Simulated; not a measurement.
A run. Input:

Input:
```yaml
crystal:
  lattice:
    - [-3.4519716319, 3.4519716319, 3.012580069]
    - [3.4519716319, -3.4519716319, 3.012580069]
    - [3.4519716319, 3.4519716319, -3.012580069]
  atoms:
    - { symbol: Y, position: [0.0, 0.0, 0.0] }
    - { symbol: Y, position: [0.75, 0.25, 0.5] }
    - { symbol: P, position: [0.25, 0.75, 0.5] }
    - { symbol: P, position: [0.5, 0.5, 0.0] }
    - { symbol: O, position: [0.1660486, 0.3406941896, 0.8253544104] }
    - { symbol: O, position: [0.0906941896, 0.7653397792, 0.6746455896] }
    - { symbol: O, position: [0.5153397792, 0.3406941896, 0.1746455896] }
    - { symbol: O, position: [0.0906941896, 0.4160486, 0.3253544104] }
    - { symbol: O, position: [0.5839514, 0.9093058104, 0.6746455896] }
    - { symbol: O, position: [0.6593058104, 0.8339514, 0.1746455896] }
    - { symbol: O, position: [0.2346602208, 0.9093058104, 0.3253544104] }
    - { symbol: O, position: [0.6593058104, 0.4846602208, 0.8253544104] }
kpoints:
  mp_grid: { grid: [6, 6, 6] }
  band_path:
    path:
      - [[0.0, 0.0, 0.0], [0.0, 0.0, 0.5], [-0.5, 0.5, 0.5], [0.0, 0.0, 0.0], [0.4404069382, 0.4404069382, -0.4404069382]]  # Γ-X-M-Γ-Z
      - [[-0.4404069382, 0.5595930618, 0.4404069382], [-0.5, 0.5, 0.5]]  # Z_0-M
      - [[0.0, 0.0, 0.5], [0.25, 0.25, 0.25], [0.0, 0.5, 0.0], [0.0, 0.0, 0.0]]  # X-P-N-Γ
      - [VBM, CBM]
    npoints: 14
hamiltonian:
  xc: r2scan
  pseudopotentials: { kind: paw }
scf:
  n_extra_bands: 24
  convergence: { dr2_threshold: 0.0000000001 }
  occupations: { method: fixed }
checkpoint: { write: static.run }
output:
  forces: true
  stress: true
  eigenvalues: true
  cutoff_correction: 700 eV
  dos:
    e_range: [-15.0, 12.0]
    de: 0.05
    nscf_kmesh: { grid: [9, 9, 9] }
    projected: { site_lists: { cell: [O, P, Y] } }
```

Output (shortened):

```
Pseudopotential: Y, paw, valence charge 11
Pseudopotential: P, paw, valence charge 5
Pseudopotential: O, paw, valence charge 6
Functional definition: r2SCAN
Crystal: 12 atoms, lattice volume = 143.593 Å³
Basis set: ecut = 500 eV, 3699 PW (Γ), exchange–correlation on 180×180×180 points (64 copies of the dense FFT grid, shifted against one another)
Bands: 64, of which v1, the nominal top of the filled ones, is band 40 counted from 1 (39 counted from 0)
Symmetry: 16 space group operations
Space group: I41/amd (ITA 141), of the structure as read, at distance tolerance 5.2e-5 Å
k-points: 30 of 216
SCF iter   1: F=—  HF=-13805.027881 eV  |F-HF|=—  |Δ(HF+E_count)|=         —  Δρ=9.29e-3  dr2=1.30e-1  dr2_τ=1.05e0  ethr=1.77e-3  ⟨swp⟩=4.9  Hψ=7617  notcnv=0  defer=641
preconditioner: auto → Resta (q_TF=auto, 2.475 Å⁻¹)
SCF iter   2: F=—  HF=-13805.300592 eV  |F-HF|=—  |Δ(HF+E_count)|=   2.73e-1  Δρ=5.24e-3  dr2=2.44e-2  dr2_τ=3.26e-3  ethr=1.63e-4  ⟨swp⟩=2.3  Hψ=3418  notcnv=0  defer=657
SCF iter   3: F=—  HF=-13805.296602 eV  |F-HF|=—  |Δ(HF+E_count)|=   3.99e-3  Δρ=1.35e-3  dr2=1.81e-3  dr2_τ=3.11e-4  ethr=3.05e-5  ⟨swp⟩=3.9  Hψ=2695  notcnv=0  defer=660
SCF iter   4: F=—  HF=-13805.296548 eV  |F-HF|=—  |Δ(HF+E_count)|=   5.44e-5  Δρ=2.33e-4  dr2=4.64e-5  dr2_τ=1.13e-5  ethr=2.27e-6  ⟨swp⟩=2.3  Hψ=2348  notcnv=0  defer=660
SCF iter   5: F=—  HF=-13805.296570 eV  |F-HF|=—  |Δ(HF+E_count)|=   2.21e-5  Δρ=5.17e-5  dr2=3.67e-6  dr2_τ=3.30e-7  ethr=5.80e-8  ⟨swp⟩=2.0  Hψ=2573  notcnv=0  defer=654
SCF iter   6: F=—  HF=-13805.296713 eV  |F-HF|=—  |Δ(HF+E_count)|=   1.43e-4  Δρ=1.35e-5  dr2=2.78e-7  dr2_τ=1.65e-8  ethr=4.59e-9  ⟨swp⟩=2.0  Hψ=2747  notcnv=0  defer=654
SCF iter   7: F=—  HF=-13805.296713 eV  |F-HF|=—  |Δ(HF+E_count)|=   7.61e-9  Δρ=1.54e-6  dr2=3.77e-9  dr2_τ=4.26e-10  ethr=3.47e-10  ⟨swp⟩=2.0  Hψ=2216  notcnv=0  defer=649
SCF iter   8: F=—  HF=-13805.296713 eV  |F-HF|=—  |Δ(HF+E_count)|=   2.39e-9  Δρ=4.87e-7  dr2=2.83e-10  dr2_τ=2.28e-11  ethr=4.72e-12  ⟨swp⟩=2.0  Hψ=2519  notcnv=0  defer=649
SCF iter   9: F=-13805.296713 eV  HF=-13805.296713 eV  |F-HF|=0.00e0  |Δ(HF+E_count)|=  3.64e-11  Δρ=8.49e-8  dr2=1.14e-11  dr2_τ=1.06e-12  ethr=1.00e-12  ⟨swp⟩=16.5  Hψ=13828  notcnv=0
SCF 1 converged in 9 iterations: F = -13805.296713 eV  dr2 = 1.14e-11
NSCF: frozen V_eff on 30 k-points
NSCF: frozen V_eff on 30 k-points
NSCF: frozen V_eff on 30 k-points
NSCF: frozen V_eff on 30 k-points
NSCF: frozen V_eff on 23 k-points
NSCF: frozen V_eff on 11 k-points
NSCF: frozen V_eff on 14 k-points
NSCF: frozen V_eff on 9 k-points
NSCF: frozen V_eff on 11 k-points
NSCF: frozen V_eff on 3 k-points
NSCF: frozen V_eff on 12 k-points
NSCF: frozen V_eff on 1 k-points
NSCF: frozen V_eff on 4 k-points
NSCF: frozen V_eff on 4 k-points
NSCF: frozen V_eff on 1 k-points
NSCF: frozen V_eff on 130 k-points
NSCF: frozen V_eff on 75 k-points
SCF converged after 9 iterations
Free energy (F): -13805.296713 eV
Harris-Foulkes:  -13805.296713 eV  (|F-HF|=0.00e0)
Internal energy: -13805.296713 eV  (E = F + TS)
E sigma→0 (E₀):  -13805.296713 eV
Estimated correction to a cutoff of 700 eV: -0.041208 eV
Fermi energy:    6.322272 eV
--- Per-component energies (eV) ---
  E_band       = -360.381313
  E_kinetic    = 2200.802549
  E_local      = -4265.697324  (includes V_loc(G=0)·N_el)
  E_nonlocal   = 536.827253
  E_hartree    = 1468.038178
  E_xc         = -1052.550669
  E_vxc        = -1440.129613  (∫ρ·V_xc dr)
  E_paw        = -8118.548354  (= ΣΔE_a)
  E_vpaw       = -415.654042  (= ΣTr[D̂ρ^β])
  E_aug_tail   = 0.008133  (compensation charges beyond the density's cutoff)
  E_vtau       = 87.385446  (kinetic-family band-sum trace: ∫τ·v_τ [+ j·A + Jᵃ·Aᵃ] dr)
  E_ewald      = -4573.431360
  E_core_change = -0.745119  (= ΣΔE_core)
  E_smearing   =  0.000000  (= −TS)
  E_closure    = 0.000000  (closes the sum)
  Σ components = -13805.296713   (vs F -13805.296713, Δ=0.00e0)
  [band-id]    e_kinetic+e_local+e_nonlocal+2·e_hartree+e_vxc+e_vpaw+e_augmentation_tail+e_vtau = -360.381243   (vs E_band -360.381313, Δ=6.99e-5)
--- Forces (eV/Å), atoms counted from 1 ---
  atom   1  Y      0.00000000     0.00000000     0.00000000
  atom   2  Y      0.00000000     0.00000000     0.00000000
  atom   3  P      0.00000000     0.00000000     0.00000000
  atom   4  P      0.00000000     0.00000000     0.00000000
  atom   5  O      0.00000000     0.00185266    -0.00274569
  atom   6  O     -0.00185266     0.00000000    -0.00274569
  atom   7  O      0.00000000    -0.00185266    -0.00274569
  atom   8  O      0.00185266     0.00000000    -0.00274569
  atom   9  O      0.00000000    -0.00185266     0.00274569
  atom  10  O     -0.00185266     0.00000000     0.00274569
  atom  11  O      0.00000000     0.00185266     0.00274569
  atom  12  O      0.00185266     0.00000000     0.00274569
  max |Σ_I F_I| component: 4.34e-18 eV/Å
--- Stress (GPa, compression-positive) ---
       -0.007895       0.000000       0.000000
        0.000000      -0.007895       0.000000
        0.000000       0.000000       0.025187
  P = ⅓ Tr σ = 0.0031 GPa (0.031 kbar)
--- Band table (eV; the first three rows and the last of 30) ---
  k-point 0: bands = ["-34.7800", "-34.7439", "-15.0553", "-14.9325", "-14.7845", "-14.7845", "-14.6306", "-14.5674", "-14.1646", "-14.1646", "-12.0554", "-12.0106", "-12.0106", "-11.6453", "-11.4848", "-11.4848", "-1.9484", "-0.9350", "0.4220", "0.8383", …
  k-point 1: bands = ["-34.7775", "-34.7463", "-15.1234", "-14.9887", "-14.9845", "-14.6664", "-14.6608", "-14.3742", "-14.1157", "-14.0394", "-12.1422", "-12.0677", "-11.8807", "-11.7031", "-11.5842", "-11.4942", "-1.7874", "-0.8726", "0.5455", "0.7717", …
  k-point 2: bands = ["-34.7709", "-34.7529", "-15.2208", "-15.1626", "-15.0125", "-14.8318", "-14.4487", "-14.1127", "-14.0498", "-13.8363", "-12.1559", "-12.1400", "-11.8467", "-11.8330", "-11.7365", "-11.5365", "-1.3828", "-0.7926", "0.7809", "0.7863", …
  k-point 29: bands = ["-34.7619", "-34.7619", "-15.0068", "-15.0068", "-14.8285", "-14.8285", "-14.5774", "-14.5774", "-14.1412", "-14.1412", "-11.9505", "-11.9505", "-11.8698", "-11.8698", "-11.5267", "-11.5267", "-1.4320", "-1.4320", "0.8198", "0.8198", …
```

Cost: roughly 3 core-minutes on shared cores.

Space group I4_1/amd. The workflow started from a Materials Project entry (that database holds measured and hypothetical structures alike); the Crystallography Open Database files this formula in space group No. 141, but the cells were not matched. Whether it is the stable phase at ambient conditions was not checked. Symmetry was held in the r²SCAN relaxation; whether a distortion lowers the energy is not shown. No spin polarisation was allowed. Scalar-relativistic: spin–orbit coupling is off unless named, which matters more the heavier the elements.

Potentials: the later of the program's two PAW sets.

The program is a plane-wave DFT code.
